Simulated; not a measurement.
Question: AlN (rock salt, space group No. 225) is relaxed with r²SCAN in a plane-wave PAW code. What lattice parameters of the conventional cell result?

Answer: a = 4.038 Å.

Question: Is it a metal or does it have a gap at this level?

Answer: A gap of 5.52 eV, indirect.

Space group Fm-3m (rock salt). This is a known high-pressure phase of the composition, computed here at zero pressure and temperature. Symmetry was held in the r²SCAN relaxation; whether a distortion lowers the energy is not shown.

Potentials: the later of the program's two PAW sets.
